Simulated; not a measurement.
With PBE (plane waves, PAW), MoPt2 in the orthorhombic phase (Immm; Mo on 2a, Pt on 4i) relaxes to a = 2.778 Å, b = 3.975 Å, c = 8.361 Å. Mo has 12 nearest neighbours from 2.78 Å (cuboctahedral); Pt has 12 nearest neighbours from 2.73 Å (cuboctahedral). Its formation energy from the elements is -0.38 eV/atom, with no fitted shifts.

Electronic character: metallic (no gap). Gap from PBE with spin–orbit coupling: none (metallic).

The bulk modulus is 271 GPa. The highest mode at Γ lies at 175 cm⁻¹. Bader charges are Mo +1.01, Pt -0.51 e.

The workflow started from a Materials Project entry (that database holds measured and hypothetical structures alike); the Crystallography Open Database files this formula in space group No. 71, but the cells were not matched. Its standing as an ambient phase is unchecked. Symmetry was held in the PBE relaxation; of distortions, only those at the zone centre were tested. The run is not spin-polarised. As this level gives no gap, phonon frequencies hold no LO–TO term and depend on the k-mesh and smearing (Fermi–Dirac, 0.1 eV here). Axis ratios of metals converge slowly with the k-mesh, so a and c are less sure than the volume. The references are the lowest solids computed at this level, not always the standard phases. Spin–orbit coupling is left out wherever it is not named.

Potentials: the later of the program's two PAW sets.
